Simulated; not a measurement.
**Cr$_{3}$Ni: which magnetic state is lowest?**

Method: DFT PBE, scalar-relativistic, plane waves, PAW.

```
Cr Ni
1.0
     0.00000    2.87993    2.87993
     2.87993    0.00000    2.87993
     2.87993    2.87993    0.00000
Cr Ni
3 1
Direct
  0.75000 0.75000 0.75000
  0.25000 0.25000 0.25000
  0.50000 0.50000 0.50000
  0.00000 0.00000 0.00000
```

The plane-wave cutoff is 420 eV and the Γ-centred k-mesh is 12×12×12. The occupation rule is Gaussian smearing, 0.1 eV and the list of starting moments (μB, in atom order) is 3 3 3 2. The check for lower electronic states after the SCF is off.

All runs keep this geometry, which stands near equilibrium for the lowest state (largest force there 0.000 eV/Å, pressure 0.1 GPa; forces reach 0.05 eV/Å in another state) and needn't be a stable compound; relaxing each order would shift the differences by some 20 meV/atom, going by the pressures and a bulk modulus of about 150 GPa. Signs run over the atoms with starting moments. A propagation vector, in units of the reciprocal vectors, doubles the cell, which takes an equally dense mesh. The large starts are 4.5 4.5 4.5 3.5 μB. The small starts are 0.5 0.5 0.5 0.5 μB. Site moments are spin moments in atom-centred spheres that scale with the neighbour distance. The states are those that the runs reached from these starts; a lower one can exist.

| start | ends | energy above lowest (meV/atom) | site moments (μB) | gap on mesh (eV) | P (GPa) |
| --- | --- | --- | --- | --- | --- |
| no spin | non-magnetic | 68.5 | none over 0.05 | metal | -8.2 |
| ferromagnetic | ferrimagnetic | 0.00 | Cr +1.84 (×2), Cr -1.09, Ni +0.70 | metal | 0.1 |
| large parallel starting moments | ferrimagnetic | 0.00 | Cr +1.84 (×2), Cr -1.09, Ni +0.70 | metal | 0.1 |
| ferrimagnetic in the cell, signs ++-- | ferrimagnetic | 0.00 | Cr +1.84 (×2), Cr -1.09, Ni +0.70 | metal | 0.1 |
| ferrimagnetic in the cell, signs +-+- | antiferromagnetic | 55.2 | Cr +1.29, Cr -1.29 | metal | -5.0 |
| ferrimagnetic in the cell, signs ++-+ | ferrimagnetic | 0.00 | Cr +1.84 (×2), Cr -1.09, Ni +0.70 | metal | 0.1 |
| antiferromagnetic, doubled cell, propagation vector (0, 0, 1/2) | antiferromagnetic | 56.7 | Cr +1.20 (×2), Cr -0.41, Cr -1.20 (×2), Cr +0.41 | metal | -4.8 |
| antiferromagnetic, doubled cell, propagation vector (0, 1/2, 1/2) | antiferromagnetic | 53.9 | Cr +1.22 (×2), Cr -1.22 (×2) | metal | -5.1 |
| small parallel starting moments | ferrimagnetic | 0.00 | Cr +1.84 (×2), Cr -1.09, Ni +0.70 | metal | 0.1 |

Cost: 9 runs of about 10 core-minutes in all, on Arm Neoverse V2 (shared hosts).